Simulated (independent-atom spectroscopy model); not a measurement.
## Photoelectron survey of LuP₅

Material: LuP₅, density 4.663 g/cm³ (from a DFT-relaxed cell). Simulated without chemical shifts from Dirac-Slater cross sections, dipole angular factors and TPP-2M paths; analyser transmission is flat. The TPP-2M gap parameter is set to 0, which shortens the paths if the solid is an insulator. The tabulated P 2p energy lies about 5 eV above that of elemental phosphorus, near the values of phosphates. Listed are full shells bound by more than 14 eV, with kinetic energy above 150 eV and area above 1 % of the strongest (a doublet is listed only if both partners pass the cuts on binding and kinetic energy, and then whole if its stronger partner passes 1 %); Auger lines and the 2s levels of N, O and F are left out, and shallow levels are bands in real solids.

Input settings:

```yaml
task: "xps"
elements: ["Lu", "P"]
counts: [1, 5]
density: 4.663   # g/cm^3
photon_energy: 1253.6   # eV
source_analyser_angle: 45   # deg
valence_electrons: 34
tpp_gap_parameter: 0.0   # eV
```

Conditions: photon energy 1253.6 eV, 45° between source and analyser.

Peaks as binding energy (eV) (assignment, relative intensity): 16.2 (P 3s, 6.9), 26.7 (Lu 5p3/2, 7.7), 33.6 (Lu 5p1/2, 3.5), 57.3 (Lu 5s, 3.6), 135.3 (P 2p3/2, 61.2), 136.2 (P 2p1/2, 31.2), 189.3 (P 2s, 66.1), 196.3 (Lu 4d5/2, 100.0), 206.1 (Lu 4d3/2, 68.8), 359.2 (Lu 4p3/2, 45.1), 412.4 (Lu 4p1/2, 17.4), 506.8 (Lu 4s, 13.3).

Q: How do the shares of the listed intensity compare with the atomic fractions?

A: Lu: 61.1 % of the intensity, 16.7 % of the atoms; P: 38.9 % of the intensity, 83.3 % of the atoms. Subshell cross sections and mean free paths differ from peak to peak.
